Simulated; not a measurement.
Ti (bcc (W type), Im-3m), a = b = c = 3.2459 Å, α = β = γ = 90.00°; the cell used has 1 atom.

Relaxed with DFT-r²SCAN+D4 with PAW potentials. Indices refer to the conventional cell of Im-3m, a = b = c = 3.2459 Å, α = β = γ = 90.00°.

### Question
Simulate the powder diffraction pattern (Cu Kα1, λ = 1.54056 Å; lines above 1 %) up to 2θ = 90°.

### Answer
Simulated powder pattern, Cu Kα1, λ = 1.54056 Å (kinematic, ideal powder, no thermal factors, no anomalous dispersion; the 30 strongest lines at most, above 1 %, up to 2θ = 90°):

```
2θ (°)  d (Å)  I/Imax (%)    hkl
------  -----  ----------  -----
39.22   2.295         100  (110)
56.67   1.623          15  (200)
71.08   1.325          28  (211)
84.32   1.148         8.6  (220)
```

This is a known high-temperature phase of the composition, computed here at zero pressure and temperature. The r²SCAN+D4 relaxation kept the symmetry of its start. At this level the phase is mechanically unstable. The run is not spin-polarised. The pairwise dispersion correction was not fitted to metals.

Potentials: the later of the program's two PAW sets.
